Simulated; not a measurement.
Input file for the program:

Input:
```yaml
crystal:
  lattice:
    - [6.6794351585, 0.0, 0.0]
    - [0.0, 6.6794351585, 0.0]
    - [0.0, 0.0, 6.6794351585]
  atoms:
    - { symbol: Cd, position: [0.5, 0.5, 0.0] }
    - { symbol: Cd, position: [0.0, 0.5, 0.5] }
    - { symbol: Cd, position: [0.0, 0.0, 0.0] }
    - { symbol: Cd, position: [0.5, 0.0, 0.5] }
    - { symbol: Se, position: [0.1024139146, 0.8975860854, 0.3975860854] }
    - { symbol: Se, position: [0.8975860854, 0.1024139146, 0.6024139146] }
    - { symbol: Se, position: [0.3975860854, 0.1024139146, 0.8975860854] }
    - { symbol: Se, position: [0.6024139146, 0.8975860854, 0.1024139146] }
    - { symbol: Se, position: [0.6024139146, 0.6024139146, 0.6024139146] }
    - { symbol: Se, position: [0.3975860854, 0.3975860854, 0.3975860854] }
    - { symbol: Se, position: [0.8975860854, 0.3975860854, 0.1024139146] }
    - { symbol: Se, position: [0.1024139146, 0.6024139146, 0.8975860854] }
kpoints:
  mp_grid: { grid: [4, 4, 4] }
hamiltonian:
  xc: r2scan
  pseudopotentials: { paw: { folder: ./paw }, kind: paw }
scf:
  occupations: { method: gaussian, width: 0.01 }
relax:
  f_tol: 0.01
  max_steps: 60
  cell: { stress_tol: 0.008 }
output: { eigenvalues: true }
```

Output (shortened):

```
Pseudopotential: Cd, paw, valence charge 20
Pseudopotential: Se, paw, valence charge 16
Functional definition: r2SCAN
Crystal: 12 atoms, lattice volume = 298.002 Å³
Basis set: ecut = 500 eV, 7521 PW (Γ), exchange–correlation on 200×200×200 points (64 copies of the dense FFT grid, shifted against one another)
Bands: 125, of which v1, the nominal top of the filled ones, is band 104 counted from 1 (103 counted from 0)
Symmetry: 24 space group operations
Space group: Pa-3 (ITA 205), of the structure as read, at distance tolerance 6.7e-5 Å
k-points: 11 of 64
SCF iter   1: F=—  HF=-76908.378925 eV  |F-HF|=—  |Δ(HF+E_count)|=         —  Δρ=6.41e-2  dr2=1.45e1  dr2_τ=2.84e-2  ethr=3.10e-3  ⟨swp⟩=5.8  Hψ=4709  notcnv=0  defer=16
preconditioner: auto → Resta (q_TF=auto, 2.570 Å⁻¹)
SCF iter   2: F=—  HF=-76904.096310 eV  |F-HF|=—  |Δ(HF+E_count)|=    4.28e0  Δρ=2.47e-2  dr2=1.83e0  dr2_τ=1.02e-1  ethr=3.10e-3  ⟨swp⟩=3.0  Hψ=2894  notcnv=0  defer=146
SCF iter   3: F=—  HF=-76903.673973 eV  |F-HF|=—  |Δ(HF+E_count)|=   4.22e-1  Δρ=9.18e-3  dr2=1.92e-1  dr2_τ=1.35e-3  ethr=8.77e-4  ⟨swp⟩=3.3  Hψ=1879  notcnv=0  defer=146
SCF iter   4: F=—  HF=-76903.673181 eV  |F-HF|=—  |Δ(HF+E_count)|=   7.92e-4  Δρ=1.63e-3  dr2=9.66e-3  dr2_τ=1.36e-4  ethr=9.25e-5  ⟨swp⟩=3.1  Hψ=2094  notcnv=0  defer=146
SCF iter   5: F=—  HF=-76903.674141 eV  |F-HF|=—  |Δ(HF+E_count)|=   9.60e-4  Δρ=5.83e-4  dr2=9.81e-4  dr2_τ=3.65e-5  ethr=4.64e-6  ⟨swp⟩=2.0  Hψ=2445  notcnv=0  defer=146
SCF iter   6: F=—  HF=-76903.674247 eV  |F-HF|=—  |Δ(HF+E_count)|=   1.07e-4  Δρ=2.29e-4  dr2=1.33e-4  dr2_τ=4.87e-6  ethr=4.72e-7  ⟨swp⟩=2.0  Hψ=2282  notcnv=0  defer=146
SCF iter   7: F=—  HF=-76903.674339 eV  |F-HF|=—  |Δ(HF+E_count)|=   9.12e-5  Δρ=4.28e-5  dr2=4.16e-6  dr2_τ=7.69e-8  ethr=6.41e-8  ⟨swp⟩=2.0  Hψ=1757  notcnv=0  defer=146
SCF iter   8: F=—  HF=-76903.673974 eV  |F-HF|=—  |Δ(HF+E_count)|=   3.64e-4  Δρ=1.08e-5  dr2=2.56e-7  dr2_τ=1.49e-8  ethr=2.00e-9  ⟨swp⟩=2.0  Hψ=2401  notcnv=0  defer=146
SCF iter   9: F=-76903.673974 eV  HF=-76903.673974 eV  |F-HF|=2.31e-9  |Δ(HF+E_count)|=   1.59e-7  Δρ=1.39e-6  dr2=5.27e-9  dr2_τ=4.74e-10  ethr=4.81e-11  ⟨swp⟩=10.9  Hψ=7268  notcnv=0
SCF 1 converged in 9 iterations: F = -76903.673974 eV  dr2 = 5.27e-9
relax step   1: F+E_penalty+E_count = -76903.67397436 eV  Δ(F+E_penalty+E_count) = +0.000e0 eV  max|allowed force component| = 2.618e-4 eV/Å  Δτ_max = 0.0000 Å  P = +0.004 GPa  Ω = 298.002 Å³  (9 SCF iters, dr2 threshold 1.00e-7 eV, accepted)
Crystal: 12 atoms, lattice volume = 298.002 Å³
iter 1 solved again at ethr=4.06e-8 eV; its pass at ethr=3.10e-3 eV (dr2=8.45e-5 eV) is discarded
SCF iter   1: F=—  HF=-76903.674328 eV  |F-HF|=—  |Δ(HF+E_count)|=         —  Δρ=1.42e-6  dr2=5.25e-9  dr2_τ=6.06e-10  ethr=4.06e-8  ⟨swp⟩=3.8  Hψ=8978  notcnv=0
preconditioner: auto → Resta (q_TF=auto, 2.570 Å⁻¹)
SCF iter   2: F=—  HF=-76903.673974 eV  |F-HF|=—  |Δ(HF+E_count)|=   3.54e-4  Δρ=8.47e-7  dr2=1.92e-9  dr2_τ=9.18e-11  ethr=2.53e-12  ⟨swp⟩=3.0  Hψ=3593  notcnv=0
SCF iter   3: F=—  HF=-76903.673974 eV  |F-HF|=—  |Δ(HF+E_count)|=   1.69e-9  Δρ=3.10e-7  dr2=2.90e-10  dr2_τ=2.95e-11  ethr=1.00e-12  ⟨swp⟩=2.0  Hψ=1595  notcnv=0
SCF iter   4: F=—  HF=-76903.673974 eV  |F-HF|=—  |Δ(HF+E_count)|=  2.62e-10  Δρ=8.49e-8  dr2=9.62e-12  dr2_τ=3.33e-12  ethr=1.00e-12  ⟨swp⟩=1.0  Hψ=1375  notcnv=0
SCF iter   5: F=-76903.673974 eV  HF=-76903.673974 eV  |F-HF|=2.91e-11  |Δ(HF+E_count)|=  2.91e-11  Δρ=3.82e-8  dr2=2.24e-12  dr2_τ=5.64e-14  ethr=1.00e-12  ⟨swp⟩=5.1  Hψ=5994  notcnv=0
SCF 2 converged in 5 iterations: F = -76903.673974 eV  dr2 = 2.24e-12
relax step   2: F+E_penalty+E_count = -76903.67397436 eV  Δ(F+E_penalty+E_count) = -1.732e-9 eV  max|allowed force component| = 2.656e-4 eV/Å  Δτ_max = 0.0000 Å  P = +0.004 GPa  Ω = 298.002 Å³  stress off target by 3.76e-3 GPa  SCF on the basis re-selected at …
basis re-selected at this cell: Δ(F+E_penalty+E_count) = -1.732e-9 eV, ΔP = +0.000 GPa vs the last step
the relaxation is at rest under the 24 symmetry operations that the run kept from its start: a minimum is not shown …
SCF converged after 5 iterations
Stability not checked: this state was not tested for a lower state beside it, because too few of the mixer's solves of this state at the end of the SCF gave a …
Free energy (F): -76903.673974 eV
Harris-Foulkes:  -76903.673974 eV  (|F-HF|=2.91e-11)
Internal energy: -76903.673974 eV  (E = F + TS)
E sigma→0 (E₀):  -76903.673974 eV
Fermi energy:    9.451274 eV
--- Per-component energies (eV) ---
  E_band       = -5145.945905
  E_kinetic    = 2647.669427
  E_local      = -34791.845107  (includes V_loc(G=0)·N_el)
  E_nonlocal   = -2341.132717
  E_hartree    = 17405.110783
  E_xc         = -1238.947416
  E_vxc        = -1639.477085  (∫ρ·V_xc dr)
  E_paw        = -33626.916704  (= ΣΔE_a)
  E_vpaw       = -3928.591953  (= ΣTr[D̂ρ^β])
  E_aug_tail   = -0.000007  (compensation charges beyond the density's cutoff)
  E_vtau       = 97.209828  (kinetic-family band-sum trace: ∫τ·v_τ [+ j·A + Jᵃ·Aᵃ] dr)
  E_ewald      = -24941.235095
  E_core_change = -16.377139  (= ΣΔE_core)
  E_smearing   =  0.000000  (= −TS)
  E_closure    =  0.000000  (closes the sum)
  Σ components = -76903.673974   (vs F -76903.673974, Δ=0.00e0)
  [band-id]    e_kinetic+e_local+e_nonlocal+2·e_hartree+e_vxc+e_vpaw+e_augmentation_tail+e_vtau = -5145.946047   (vs E_band -5145.945905, Δ=-1.42e-4)
--- Forces (eV/Å), atoms counted from 1 ---
  atom   1  Cd     0.00000000     0.00000000     0.00000000
  atom   2  Cd     0.00000000     0.00000000     0.00000000
  atom   3  Cd     0.00000000     0.00000000     0.00000000
  atom   4  Cd     0.00000000     0.00000000     0.00000000
  atom   5  Se     0.00026560    -0.00026560    -0.00026560
  atom   6  Se    -0.00026560     0.00026560     0.00026560
  atom   7  Se    -0.00026560     0.00026560    -0.00026560
  atom   8  Se     0.00026560    -0.00026560     0.00026560
  atom   9  Se     0.00026560     0.00026560     0.00026560
  atom  10  Se    -0.00026560    -0.00026560    -0.00026560
  atom  11  Se    -0.00026560    -0.00026560     0.00026560
  atom  12  Se     0.00026560     0.00026560    -0.00026560
  max |Σ_I F_I| component: 2.17e-18 eV/Å
--- Stress (GPa, compression-positive) ---
        0.003763       0.000000       0.000000
        0.000000       0.003763       0.000000
        0.000000       0.000000       0.003763
  P = ⅓ Tr σ = 0.0038 GPa (0.038 kbar)
--- Band table (eV; the first three rows and the last of 11) ---
  k-point 0: bands = ["-96.2683", "-96.2681", "-96.2681", "-96.2681", "-56.4246", "-56.4246", "-56.4246", "-56.4246", "-56.4246", "-56.4246", "-56.4246", "-56.4246", "-56.4239", "-56.4239", "-56.4239", "-56.4239", "-40.0326", "-40.0326", "-40.0326", …
  k-point 1: bands = ["-96.2682", "-96.2682", "-96.2682", "-96.2682", "-56.4246", "-56.4246", "-56.4246", "-56.4246", "-56.4246", "-56.4246", "-56.4246", "-56.4246", "-56.4239", "-56.4239", "-56.4239", "-56.4239", "-40.0326", "-40.0326", "-40.0326", …
  k-point 2: bands = ["-96.2683", "-96.2683", "-96.2682", "-96.2682", "-56.4246", "-56.4246", "-56.4246", "-56.4246", "-56.4246", "-56.4246", "-56.4246", "-56.4246", "-56.4239", "-56.4239", "-56.4239", "-56.4239", "-40.0326", "-40.0326", "-40.0325", …
  k-point 10: bands = ["-96.2682", "-96.2682", "-96.2682", "-96.2682", "-56.4246", "-56.4246", "-56.4246", "-56.4246", "-56.4246", "-56.4246", "-56.4246", "-56.4246", "-56.4239", "-56.4239", "-56.4239", "-56.4239", "-40.0325", "-40.0325", "-40.0325", …
--- Relaxed structure (1 steps of the walk, 1 accepted, 1 SCFs on fresh bases) ---
  F+E_penalty+E_count = -76903.67397436 eV   max|allowed force component| = 2.656e-4 eV/Å   (the final SCF, on the basis selected at the relaxed cell)
  cell:  # Å, volume = 298.0020 Å³
    - [6.6794351585, 0.0, 0.0]
    - [0.0, 6.6794351585, 0.0]
    - [0.0, 0.0, 6.6794351585]
  atoms:
    - { symbol: Cd, position: [0.5, 0.5, 0.0] }
    - { symbol: Cd, position: [0.0, 0.5, 0.5] }
    - { symbol: Cd, position: [0.0, 0.0, 0.0] }
    - { symbol: Cd, position: [0.5, 0.0, 0.5] }
    - { symbol: Se, position: [0.10241391460000002, 0.8975860854, 0.39758608540000007] }
    - { symbol: Se, position: [0.8975860854, 0.10241391460000002, 0.6024139146] }
    - { symbol: Se, position: [0.39758608540000007, 0.10241391460000002, 0.8975860854] }
    - { symbol: Se, position: [0.6024139146, 0.8975860854, 0.10241391460000002] }
    - { symbol: Se, position: [0.6024139146, 0.6024139146, 0.6024139146] }
    - { symbol: Se, position: [0.39758608540000007, 0.39758608540000007, 0.39758608540000007] }
    - { symbol: Se, position: [0.8975860854, 0.39758608540000007, 0.10241391460000002] }
    - { symbol: Se, position: [0.10241391460000002, 0.6024139146, 0.8975860854] }
```

Cost: roughly 2.3 core-minutes on shared cores.

The workflow started from a Materials Project entry (that database holds measured and hypothetical structures alike); the Crystallography Open Database copy checked does not list it. Whether it is the stable phase at ambient conditions was not checked. The cell was relaxed with r²SCAN under the symmetry of its start; whether a distortion lowers the energy is not shown. Spin–orbit coupling is left out wherever it is not named.

Potentials: the earlier of the program's two PAW sets. The files were generated under PBE; for other functionals the program regenerates the frozen cores, and for LDA and PBEsol the local potential too.

The program is a plane-wave DFT code.
